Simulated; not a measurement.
## Reading a calculation: AcAs (zincblende structure)

The computed numbers are results of r²SCAN, scalar-relativistic (no spin polarisation) in a plane-wave PAW code at 600 eV, 6×6×6 k-mesh, Gaussian smearing of 0.05 eV; PAW files: the program's generated set soft_2.

This is a trial structure made by placing the elements on a prototype's sites, so it needn't be the stable form.

The relaxed structure (symmetry read at 0.01 Å). The structure is cubic, space group F-43m (No. 216). Conventional cell: a = 7.043 Å, b = 7.043 Å, c = 7.043 Å, α = 90.00°, β = 90.00°, γ = 90.00°. Ac (site symmetry -43m) is surrounded by 4 As at 3.05 Å. Around As (site symmetry -43m) lie 4 Ac at 3.05 Å. (Neighbours are counted to 15 % beyond the shortest distance.)

Task: Should it be a metal or an insulator?

Result: Formal charges Ac³⁺, As³⁻ balance and leave closed shells on every ion, so a band insulator is expected, and the gap is 1.48 eV.

Task: What kind of gap is it?

Result: It is indirect: 1.48 eV, against 1.73 eV for the smallest direct gap. Within 0.6 eV of the edges the projected states are 71 % As 4p at the top of the valence band and 82 % Ac 6d at the bottom of the conduction band. The valence edge mixes anion p with metal states, so the bond is partly covalent and the gap isn't a plain transfer from As to Ac.

Task: How ionic is it?

Result: Bader charges against formal ones: Ac +1.82 (+3), As −1.82 (−3). The cations give up 61 % of the formal charge; Bader charges stay under formal ones because the anions' density reaches into the cations' basins, the more so the higher the formal charge and the softer the anion.

Task: How stiff is it, in energy terms?

Result: B0·V0 = 40.6 GPa × 43.71 Å³ = 11.06 eV/atom sets the scale: near the minimum ΔE ≈ ½ B0 V0 x², with x = V/V0 − 1, and a pressure of 0.4 GPa squeezes the volume by about 1 %. At the ends of the curve: x = −4.1 % predicts 9.2 meV/atom and the run gives 9.8; x = +6.9 % predicts 26.4 meV/atom and the run gives 23.7. The lopsidedness is anharmonic: atoms resist being pushed together more than being pulled apart.

Task: Which Debye temperature follows from the elastic moduli?

Result: K = 41 GPa and G = 4.7 GPa (Hill). With a density of 5.740 g/cm³ (mean mass 151.0 u, 43.67 Å³/atom), K = 40.7 and G = 4.65 GPa from the unrounded constants, v_l = √((K + 4G/3)/ρ) = 2860 m/s and v_t = √(G/ρ) = 900 m/s. The mean [(1/v_l³ + 2/v_t³)/3]^(−1/3) is 1030 m/s, and θ_D = (ħ/k_B)(6π²/V)^(1/3) v_m ≈ 87 K, with V the volume an atom.

All results together:

- Volume: 43.67 Å³/atom
- Band gap: 1.48 eV
- Smallest direct gap: 1.73 eV
- Bader charges: Ac 1.82; As -1.82 e
- f electrons (orthogonalised atomic orbitals): Ac 0.34
- Bulk modulus (Birch–Murnaghan): 41 GPa
- Pressure derivative B0′: 3.8
- Shear modulus (Hill): 4.7 GPa
- Young's modulus: 13.4 GPa
- Poisson's ratio: 0.44
- Elastically stable: yes

Kohn–Sham gaps of semilocal functionals lie under measured ones, often by a third or more. No spin–orbit coupling, a notable omission for heavy elements.

Wall-clock times with 2 atoms in the input, where recorded: r2SCAN single point (6 runs), 4.9 to 29 s each; r2SCAN elastic-constant run, 98 s. They ran on 2 threads of Arm Neoverse V2. Launch command: `dft run input.yaml --threads 2 --pin off --max-ram 3072MiB --backend cpu --events-out ev --progress --plain --runs-dir out`. Each time covers all that its run computed. The hosts were shared with other jobs. The program was a development build.
